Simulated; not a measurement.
### Question
Each is relaxed and computed with DFT-r²SCAN with PAW potentials. Which is the only metal?
A) BN, P4_2/mnm (B on 4f, N on 4g)
B) WS2, P6_3/mmc (W on 2c, S on 4f)
C) BAs, P4_2/mnm (B on 4g, As on 4f)
D) BW2, I4/mcm (B on 4a, W on 8h)

### Answer
D, BW2, I4/mcm (B on 4a, W on 8h). BW2: metal; WS2: gap 1.37 eV (indirect); BAs: gap 0.89 eV (indirect); BN: gap 5.31 eV (indirect). Typed or built starts, not in the databases checked: BAs, P4_2/mnm (B on 4g, As on 4f). Not the usual ambient phase: BAs, P4_2/mnm (B on 4g, As on 4f); BN, P4_2/mnm (B on 4f, N on 4g). Standing as an ambient phase not checked: BW2, I4/mcm (B on 4a, W on 8h). Weakly bound layers, chains or molecules computed without a dispersion correction, so cells and soft constants are ill determined: WS2, P6_3/mmc (W on 2c, S on 4f). All cells were relaxed under the symmetry of their starts (and spin orders); stability against distortions was not tested throughout. Rows with no word on spin ran without spin polarisation. Spin–orbit coupling is left out wherever it is not named.

Potentials: the later of the program's two PAW sets.
